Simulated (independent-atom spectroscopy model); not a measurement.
Calculated for a thin film: kinematic factor at the mean atomic weight, Rutherford cross section in the laboratory frame with L'Ecuyer screening, area = atoms × cross section. Energy loss, isotope splitting and nuclear resonances are left out, resolution is ideal, and atoms about as light as the ion give no peak. Conditions: 2 MeV ⁴He ions, scattering angle 170°.

Question: Which composition gives this spectrum?

```tsv
energy (keV)	relative intensity
725	14.5
1194	14.0
1504	43.0
1781	100.0
```

In this model the signal per atom, relative to the largest, is 0.0182 for the peak at 725, 0.0701 for the peak at 1194, 0.215 for the peak at 1504, 1.00 for the peak at 1781.

A. Ba₂Fe₂P₄O₉
B. Ba₂Fe₂P₂O₉
C. BaFe₂P₂O₈
D. BaFe₂P₄O₁₄

Answer: C. Assignments: 725 O, 1194 P, 1504 Fe, 1781 Ba. Intensity over signal per atom gives O 14.5/0.0182 ≈ 800, P 14.0/0.0701 ≈ 200, Fe 43.0/0.215 ≈ 200, Ba 100.0/1.00 ≈ 100, in the ratio 8 : 2 : 2 : 1.
